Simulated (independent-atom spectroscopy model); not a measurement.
## X-ray reflectivity of Co / CuO / Al₂O₃ / GaP / InP

Calculated: specular X-ray reflectivity by Parratt recursion with Névot-Croce roughness and Henke factors; no beam divergence or background; θ is the grazing angle of incidence, not 2θ. Photon energy 8047.8 eV; layers from the top.

```
layer  density (g/cm³)  thickness (nm)  roughness of its top (nm)
   Co             7.68            6.34                       0.82
  CuO             5.99            47.9                       0.64
Al₂O₃             3.66            46.6                       0.81
  GaP             4.04            14.1                       0.86
  InP             4.81       substrate                       0.27
```

```
θ (°)  log₁₀ R
 0.06    -0.02
 0.07    -0.02
 0.08    -0.03
 0.09    -0.03
  0.1    -0.04
 0.11    -0.04
 0.12    -0.04
 0.13    -0.05
 0.14    -0.05
 0.15    -0.06
 0.16    -0.06
 0.17    -0.07
 0.18    -0.07
 0.19    -0.08
  0.2    -0.08
 0.21    -0.09
 0.22    -0.09
 0.23    -0.10
 0.24    -0.11
 0.25    -0.12
 0.26    -0.13
 0.27    -0.14
 0.28    -0.15
 0.29    -0.16
  0.3    -0.18
 0.31    -0.20
 0.32    -0.23
 0.33    -0.30
 0.34    -0.54
 0.35    -0.51
 0.36    -0.62
 0.37    -0.89
 0.38    -0.71
 0.39    -0.72
  0.4    -0.91
 0.41    -1.03
 0.42    -1.09
 0.43    -0.92
 0.44    -0.95
 0.45    -1.15
 0.46    -1.25
 0.47    -1.34
 0.48    -1.29
 0.49    -1.17
  0.5    -1.26
 0.51    -1.44
 0.52    -1.53
 0.53    -1.64
 0.54    -1.63
 0.55    -1.48
 0.56    -1.51
 0.57    -1.68
 0.58    -1.80
 0.59    -1.89
  0.6    -2.05
 0.61    -1.93
 0.62    -1.80
 0.63    -1.89
 0.64    -2.08
 0.65    -2.16
```

The reflectivity stays below one half from 0.34° on. Away from its ends the grid shows 6 minima deeper than 0.02 in log₁₀ R, and log₁₀ R is -2.2 at 0.65°. Above the critical angle this step would barely resolve the fastest fringes.
